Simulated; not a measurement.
Input:

Input:
```yaml
crystal:
  lattice:
    - [1.6756926292, -5.7423066639, 0.0]
    - [1.6756926292, 5.7423066639, 0.0]
    - [0.0, 0.0, 8.8861863184]
  atoms:
    - { symbol: Zr, position: [0.6263040225, 0.3736959775, 0.5487463745] }
    - { symbol: Zr, position: [0.3736959775, 0.6263040225, 0.4512536255] }
    - { symbol: Zr, position: [0.3736959775, 0.6263040225, 0.0487463745] }
    - { symbol: Zr, position: [0.6263040225, 0.3736959775, 0.9512536255] }
    - { symbol: Zr, position: [0.9499770421, 0.0500229579, 0.75] }
    - { symbol: Zr, position: [0.0500229579, 0.9499770421, 0.25] }
    - { symbol: Zn, position: [0.2553180877, 0.7446819123, 0.75] }
    - { symbol: Zn, position: [0.7446819123, 0.2553180877, 0.25] }
    - { symbol: N, position: [0.0, 0.0, 0.5] }
    - { symbol: N, position: [0.0, 0.0, 0.0] }
kpoints:
  mp_grid: { grid: [13, 13, 5] }
hamiltonian:
  xc: r2scan
  pseudopotentials: { kind: paw }
scf:
  occupations: { method: gaussian, width: 0.05 }
relax:
  f_tol: 0.01
  max_steps: 60
  cell: { stress_tol: 0.015 }
output: { eigenvalues: true }
```

Output (shortened):

```
Pseudopotential: Zr, paw, valence charge 12
Pseudopotential: Zn, paw, valence charge 12
Pseudopotential: N, paw, valence charge 5
Functional definition: r2SCAN
Crystal: 10 atoms, lattice volume = 171.012 Å³
Basis set: ecut = 500 eV, 4335 PW (Γ), exchange–correlation on 180×180×288 points (64 copies of the dense FFT grid, shifted against one another)
Bands: 64, of which v1, the nominal top of the filled ones, is band 53 counted from 1 (52 counted from 0)
Symmetry: 8 space group operations
Space group: Cmcm (ITA 63), of the structure as read, at distance tolerance 5.6e-5 Å
k-points: 147 of 845
SCF 1 converged in 10 iterations: F = -32601.302390 eV  dr2 = 1.71e-8
relax step   1: F+E_penalty+E_count = -32601.30239004 eV  Δ(F+E_penalty+E_count) = +0.000e0 eV  max|allowed force component| = 1.274e-2 eV/Å  Δτ_max = 0.0000 Å  P = +0.001 GPa  Ω = 171.012 Å³  (10 SCF iters, dr2 threshold 1.00e-7 eV, accepted)
Crystal: 10 atoms, lattice volume = 171.045 Å³
Basis set: ecut = 500 eV, 4339 PW (Γ), exchange–correlation on 180×180×288 points (64 copies of the dense FFT grid, shifted against one another)
SCF 2 converged in 7 iterations: F = -32601.301995 eV  dr2 = 5.99e-9
relax step   2: F+E_penalty+E_count = -32601.30199510 eV  Δ(F+E_penalty+E_count) = +3.949e-4 eV  max|allowed force component| = 2.432e-2 eV/Å  Δτ_max = 0.0022 Å  P = -0.003 GPa  Ω = 171.045 Å³  energy of the carried Pulay correction = -1.867e-5 eV  (7 SCF …
Crystal: 10 atoms, lattice volume = 171.025 Å³
SCF 3 converged in 10 iterations: F = -32601.302520 eV  dr2 = 5.85e-12
relax step   3: F+E_penalty+E_count = -32601.30252047 eV  Δ(F+E_penalty+E_count) = -1.304e-4 eV  max|allowed force component| = 2.949e-3 eV/Å  Δτ_max = 0.0009 Å  P = -0.004 GPa  Ω = 171.025 Å³  energy of the carried Pulay correction = -7.512e-6 eV  (10 SCF iters, accepted)
Crystal: 10 atoms, lattice volume = 171.019 Å³
SCF 4 converged in 6 iterations: F = -32601.302526 eV  dr2 = 8.34e-10
relax step   4: F+E_penalty+E_count = -32601.30252606 eV  Δ(F+E_penalty+E_count) = -5.584e-6 eV  max|allowed force component| = 1.437e-3 eV/Å  Δτ_max = 0.0002 Å  P = +0.005 GPa  Ω = 171.019 Å³  energy of the carried Pulay correction = -3.748e-6 eV  (6 SCF …
Crystal: 10 atoms, lattice volume = 171.019 Å³
SCF 5 converged in 7 iterations: F = -32601.302537 eV  dr2 = 7.99e-13
relax step   5: F+E_penalty+E_count = -32601.30253695 eV  Δ(F+E_penalty+E_count) = -1.090e-5 eV  max|allowed force component| = 1.444e-3 eV/Å  Δτ_max = 0.0000 Å  P = +0.005 GPa  Ω = 171.019 Å³  stress off target by 9.06e-3 GPa  SCF on the basis re-selected at …
SCF converged after 7 iterations
Stability not checked: this state was not tested for a lower state beside it, because too few of the mixer's solves of this state at the end of the SCF gave a …
Free energy (F): -32601.302537 eV
Harris-Foulkes:  -32601.302537 eV  (|F-HF|=1.46e-11)
Internal energy: -32601.291836 eV  (E = F + TS)
E sigma→0 (E₀):  -32601.297186 eV
Entropy (-TS):   -0.010701 eV (-1.070 meV/atom)
Fermi energy:    14.163416 eV
--- Per-component energies (eV) ---
  E_band       = -415.588912
  E_kinetic    = 2522.644431
  E_local      = -7072.866949  (includes V_loc(G=0)·N_el)
  E_nonlocal   = 1779.548846
  E_hartree    = 2565.542601
  E_xc         = -1308.683826
  E_vxc        = -1553.081500  (∫ρ·V_xc dr)
  E_paw        = -21764.529985  (= ΣΔE_a)
  E_vpaw       = -1313.806097  (= ΣTr[D̂ρ^β])
  E_aug_tail   = -0.000010  (compensation charges beyond the density's cutoff)
  E_vtau       = 90.887154  (kinetic-family band-sum trace: ∫τ·v_τ [+ j·A + Jᵃ·Aᵃ] dr)
  E_ewald      = -9321.534126
  E_core_change = -1.412817  (= ΣΔE_core)
  E_smearing   = -0.010701  (= −TS)
  E_closure    = 0.000000  (closes the sum)
  Σ components = -32601.302537   (vs F -32601.302537, Δ=0.00e0)
--- Forces (eV/Å), atoms counted from 1 ---
  atom   1  Zr     0.00000000    -0.00144424     0.00012390
  atom   2  Zr     0.00000000     0.00144424    -0.00012390
  atom   3  Zr     0.00000000     0.00144424     0.00012390
  atom   4  Zr     0.00000000    -0.00144424    -0.00012390
  atom   5  Zr     0.00000000     0.00010266     0.00000000
  atom   6  Zr     0.00000000    -0.00010266     0.00000000
  atom   7  Zn     0.00000000     0.00072673     0.00000000
  atom   8  Zn     0.00000000    -0.00072673     0.00000000
  atom   9  N      0.00000000     0.00000000     0.00000000
  atom  10  N      0.00000000     0.00000000     0.00000000
  max |Σ_I F_I| component: 6.51e-19 eV/Å
--- Stress (GPa, compression-positive) ---
        0.002589       0.000000       0.000000
        0.000000       0.004229       0.000000
        0.000000       0.000000       0.009061
  P = ⅓ Tr σ = 0.0053 GPa (0.053 kbar)
--- Band table (eV; the first three rows and the last of 147) ---
  k-point 0: bands = ["-36.3813", "-36.3339", "-36.2705", "-36.2568", "-36.2466", "-36.2128", "-14.3462", "-14.1813", "-14.0062", "-13.9151", "-13.8199", "-13.6862", "-13.6323", "-13.6022", "-13.5169", "-13.5128", "-13.4893", "-13.4784", "-13.4321", …
  k-point 1: bands = ["-36.3779", "-36.3405", "-36.2673", "-36.2574", "-36.2432", "-36.2155", "-14.3369", "-14.2084", "-14.0038", "-13.8691", "-13.8568", "-13.6899", "-13.5960", "-13.5927", "-13.5288", "-13.5183", "-13.4869", "-13.4791", "-13.4619", …
  k-point 2: bands = ["-36.3683", "-36.3545", "-36.2625", "-36.2593", "-36.2339", "-36.2232", "-14.3084", "-14.2618", "-13.9746", "-13.9206", "-13.7870", "-13.7189", "-13.5785", "-13.5537", "-13.5367", "-13.5017", "-13.4983", "-13.4837", "-13.4810", …
  k-point 146: bands = ["-36.3500", "-36.3355", "-36.2843", "-36.2820", "-36.2315", "-36.2190", "-14.2431", "-14.1902", "-13.9358", "-13.9040", "-13.8068", "-13.7174", "-13.6178", "-13.5949", "-13.5770", "-13.5687", "-13.4544", "-13.4374", "-13.4338", …
--- Relaxed structure (4 steps of the walk, 3 accepted, 1 SCFs on fresh bases) ---
  F+E_penalty+E_count = -32601.30253695 eV   max|allowed force component| = 1.444e-3 eV/Å   (the final SCF, on the basis selected at the relaxed cell)
  cell:  # Å, volume = 171.0186 Å³
    - [1.6767631853305476, -5.736321968535865, 0.0]
    - [1.6767631853305476, 5.736321968535865, 0.0]
    - [0.0, 0.0, 8.890127512908961]
  atoms:
    - { symbol: Zr, position: [0.626285169647897, 0.3737148303521029, 0.5486600075117343] }
    - { symbol: Zr, position: [0.3737148303521029, 0.626285169647897, 0.4513399924882659] }
    - { symbol: Zr, position: [0.3737148303521029, 0.626285169647897, 0.04866000751173416] }
    - { symbol: Zr, position: [0.626285169647897, 0.3737148303521029, 0.9513399924882661] }
    - { symbol: Zr, position: [0.9500066823318367, 0.04999331766816356, 0.7500000000000001] }
    - { symbol: Zr, position: [0.04999331766816356, 0.9500066823318367, 0.25000000000000006] }
    - { symbol: Zn, position: [0.2552340450658217, 0.7447659549341783, 0.7500000000000001] }
    - { symbol: Zn, position: [0.7447659549341783, 0.2552340450658217, 0.25000000000000006] }
    - { symbol: N, position: [0.0, 0.0, 0.5000000000000001] }
    - { symbol: N, position: [0.0, 0.0, 0.0] }
```

Cost: about 11 core-minutes (a rough figure) on shared cores.

The first step of the workflow began from a Materials Project structure, measured or hypothetical; the Crystallography Open Database copy checked does not list it. Whether it is the stable phase at ambient conditions was not checked. Symmetry was held in the r²SCAN relaxation; whether a distortion lowers the energy is not shown. The run is not spin-polarised. Spin–orbit coupling is left out wherever it is not named.

Potentials: the later of the program's two PAW sets.

The program is a plane-wave DFT code.
